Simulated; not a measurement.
# MoPt2-type RaAg₂

The computed numbers are results of PBE, scalar-relativistic (no spin polarisation) in a plane-wave PAW code at 600 eV, Γ-centred 10×10×10 mesh, 0.05 eV Gaussian smearing. The datasets are the program's generated set soft_2.

```cif
data_structure
_symmetry_space_group_name_H-M 'Immm'
_symmetry_Int_Tables_number 71
_cell_length_a 4.5245
_cell_length_b 4.5553
_cell_length_c 9.7881
_cell_angle_alpha 90.000
_cell_angle_beta 90.000
_cell_angle_gamma 90.000
_cell_volume 201.74
loop_
_atom_site_label
_atom_site_type_symbol
_atom_site_symmetry_multiplicity
_atom_site_Wyckoff_symbol
_atom_site_fract_x
_atom_site_fract_y
_atom_site_fract_z
_atom_site_occupancy
Ra1 Ra 2 a 0.00000 0.00000 0.00000 1
Ag1 Ag 4 i 0.50000 0.50000 0.15045 1
```

The start was a prototype's sites filled with these elements, not a measured cell.

Task: Which orbitals carry the states at the Fermi level, and how many states are there?

Result: Within 0.1 eV of it: Ra 7s 48 %, Ag 5s 48 % (shares among the projected shells, which hold 61 % of the states there; no valence p shell of Ra is among them; no valence p shell of Ag is among them). The density of states at the Fermi level is about 0.88 states/eV per cell, averaged over 0.3 eV.

Density of states (tetrahedra, averaged over 0.4 eV; states/eV per cell of 3 atoms; energy in eV from the Fermi level; projections on Löwdin-orthogonalised atomic orbitals, summed over sites):

```
    E  total  Ag 4d  Ag 5s  Ra 7s  Ra 6p
-4.85    5.1    4.8    0.2    0.1    0.0
-4.45   18.1   17.6    0.2    0.1    0.1
-4.05   22.6   21.9    0.3    0.2    0.1
-3.65    4.9    4.6    0.2    0.1    0.0
-3.25    0.5    0.1    0.2    0.2    0.0
-2.85    0.7    0.1    0.4    0.2    0.0
-2.45    1.3    0.1    0.9    0.2    0.0
-2.05    1.5    0.1    1.1    0.2    0.1
-1.65    0.7    0.0    0.6    0.1    0.0
-1.25    1.8    0.1    1.3    0.1    0.0
-0.85    1.2    0.0    0.9    0.1    0.0
-0.45    0.9    0.0    0.5    0.1    0.0
-0.05    0.9    0.0    0.3    0.2    0.0
 0.35    1.5    0.0    0.2    0.4    0.0
 0.75    1.9    0.0    0.3    0.4    0.0
 1.15    1.4    0.0    0.3    0.2    0.0
 1.55    2.4    0.0    0.3    0.3    0.0
 1.95    2.1    0.0    0.1    0.2    0.0
 2.35    2.9    0.0    0.1    0.2    0.0
 2.75    3.2    0.0    0.1    0.1    0.0
 3.15    2.7    0.0    0.1    0.1    0.0
 3.55    2.8    0.0    0.1    0.1    0.0
 3.95    1.8    0.0    0.1    0.1    0.0
 4.35    1.8    0.0    0.0    0.0    0.0
 4.75    1.7    0.0    0.0    0.1    0.0
 5.15    1.9    0.0    0.1    0.1    0.0
```

Spin–orbit coupling, which matters for such heavy elements, is left out.

Timing: the PBE single point behind this (3 atoms in its input) took 4.3 min of wall time on 2 threads (processor not recorded). The program was a development build.
